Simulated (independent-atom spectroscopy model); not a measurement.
CdCu₂Sn₃S₈: ion backscattering

Material: CdCu₂Sn₃S₈, density 4.727 g/cm³ (from a DFT-relaxed cell). Simulated ion backscattering from a thin film (Rutherford cross sections with L'Ecuyer screening, mean atomic weights, no energy loss or resonances); ideal resolution, and atoms about as light as the ion give no peak.

Conditions: 1 MeV ⁴He ions, scattering angle 160°.

| energy (keV) | assignment | relative intensity | kinematic factor | cross section (b/sr) |
| --- | --- | --- | --- | --- |
| 615 | S | 27.0 | 0.6145 | 1.36 |
| 783 | Cu | 22.5 | 0.7830 | 4.56 |
| 871 | Cd | 30.7 | 0.8709 | 12.4 |
| 877 | Sn | 100.0 | 0.8773 | 13.5 |

**Question.** How do the shares of the listed intensity compare with the atomic fractions?

**Answer.** Sn: 55.5 % of the intensity, 21.4 % of the atoms; Cd: 17.1 % of the intensity, 7.1 % of the atoms; S: 15.0 % of the intensity, 57.1 % of the atoms; Cu: 12.5 % of the intensity, 14.3 % of the atoms. The Rutherford cross section grows roughly as Z².
